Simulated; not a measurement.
AuCu3-type CmSb3

Computed with an electronic-structure code (plane waves, PAW, 420 eV cutoff): PBE+U (U_eff = 4 eV on Cm 5f), scalar-relativistic, collinear spin, Γ-centred 6×6×6 mesh, 0.05 eV Gaussian smearing. The datasets are the program's generated set soft_2.

```
CELL_PARAMETERS angstrom
4.80311 0.00000 0.00000
0.00000 4.80311 0.00000
0.00000 0.00000 4.80311
ATOMIC_POSITIONS crystal
Cm 0.00000 0.00000 0.00000
Sb 0.00000 0.50000 0.50000
Sb 0.50000 0.50000 0.00000
Sb 0.50000 0.00000 0.50000
```

The start was a prototype's sites filled with these elements, not a measured cell.

The geometry is fixed. Moments are started on Cm in several ways. q is the propagation vector of an order in a doubled cell, in units of this cell's reciprocal vectors; doubled cells take an equivalent mesh or are counted from a ferromagnetic run in the same cell, unless said otherwise. Energies count from the first row, the state in which the cell was relaxed.

The starts:
- ferromagnetic
- no spin polarisation
- antiparallel, q = (0, 0, 1/2)
- antiparallel, q = (0, 1/2, 1/2)
- antiparallel, q = (1/2, 1/2, 1/2)

Which start ends lowest?

Lowest: antiparallel, q = (0, 1/2, 1/2).

```
                            start  largest typed moment (μB)  ΔE (meV/atom)  gap on the mesh (eV)  P (GPa)  final spin moments (μB)
                    ferromagnetic                      7.65*            0.0                 metal      0.0        Cm 6.96; Sb -0.05
             no spin polarisation                       0.00         1938.7                 metal     -1.2                     none
    antiparallel, q = (0, 0, 1/2)                      7.00*            1.4                 metal      0.2           Cm 7.01, -7.01
  antiparallel, q = (0, 1/2, 1/2)                      7.00*           -3.4                 metal      0.1           Cm 7.03, -7.03
antiparallel, q = (1/2, 1/2, 1/2)                      7.00*           -0.1                 metal      0.1           Cm 6.98, -6.98
```

A star marks runs that didn't start from the typed moments alone: they went on from the state of an earlier run.

The next distinct energy lies only 3.3 meV/atom above the lowest at one geometry; relaxing each state, or a finer mesh, could change the order.

The program noted a lower state or an instability beside: antiparallel, q = (0, 0, 1/2); antiparallel, q = (1/2, 1/2, 1/2). The lower rows of the table may be what it saw.

The row without spin polarisation prices the pairing of the open shell's electrons, in one of several fillings that the shell can take under U, not a magnetic ordering energy.

Only orders that fit these small cells were tried, so the real crystal's order may be another.

Spin–orbit coupling is left out. Site moments are of spin, integrated over atomic spheres.

A lower state of the open shells can't be excluded.

Cost: 7 of the runs behind this (inputs of 4 to 8 atoms) took 13 s to 4.3 min of wall time each (median 23 s), on 2 threads (processor not recorded). The program was a development build.
